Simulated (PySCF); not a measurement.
A molecule has these computed properties:

| Property | Value |
|---|---|
| mean static polarisability (PBE/def2-TZVPD, PySCF; gas phase, geometry B3LYP-D3(BJ)/def2-TZVP) | 63.7 bohr³ |
| mean static polarisability (CAM-B3LYP/def2-TZVPD, PySCF; gas phase, geometry PBE0-D3(BJ)/def2-TZVP) | 60.7 bohr³ |
| highest occupied level (CAM-B3LYP/def2-TZVPD, PySCF; gas phase, geometry PBE0-D3(BJ)/def2-TZVP) | -15.97 eV |
| highest occupied level (PBE/def2-TZVPD, PySCF; gas phase, geometry B3LYP-D3(BJ)/def2-TZVP) | -13.26 eV |
| orbital gap (CAM-B3LYP/def2-TZVPD, PySCF; gas phase, geometry PBE0-D3(BJ)/def2-TZVP) | 6.82 eV |
| highest occupied level (PBE0/def2-TZVPD, PySCF; gas phase, geometry B3LYP-D3(BJ)/def2-TZVP) | -14.60 eV |
| mean static polarisability (PBE0/def2-TZVPD, PySCF; gas phase, geometry B3LYP-D3(BJ)/def2-TZVP) | 61.9 bohr³ |
| orbital gap (PBE0/def2-TZVPD, PySCF; gas phase, geometry B3LYP-D3(BJ)/def2-TZVP) | 4.49 eV |
| orbital gap (PBE/def2-TZVPD, PySCF; gas phase, geometry B3LYP-D3(BJ)/def2-TZVP) | 2.55 eV |

Problem. To which candidate do these values belong?
A. Cl2Y+ (SMILES [Cl][Y+][Cl])
B. H3Bi (SMILES [BiH3])
C. BiCl2+ (SMILES [Cl][Bi+][Cl])
D. C2H6Bi+ (SMILES [CH3][Bi+][CH3])

Solution. C, BiCl2+ (SMILES [Cl][Bi+][Cl]). The others differ: H3Bi (SMILES [BiH3]) has orbital gap 5.71 eV (PBE/def2-TZVPD, PySCF; gas phase, geometry B3LYP-D3(BJ)/def2-TZVPD) and highest occupied level -6.70 eV (PBE/def2-TZVPD, PySCF; gas phase, geometry B3LYP-D3(BJ)/def2-TZVPD); Cl2Y+ (SMILES [Cl][Y+][Cl]) has orbital gap 3.75 eV (PBE/def2-TZVPD, PySCF) and orbital gap 7.80 eV (CAM-B3LYP/def2-TZVPD, PySCF; gas phase, geometry B3LYP-D3(BJ)/def2-TZVP); C2H6Bi+ (SMILES [CH3][Bi+][CH3]) has orbital gap 1.77 eV (PBE/def2-TZVPD, PySCF; gas phase, geometry B3LYP-D3(BJ)/def2-SVP) and orbital gap 5.78 eV (CAM-B3LYP/def2-TZVPD, PySCF; gas phase, geometry B3LYP-D3(BJ)/def2-SVP).
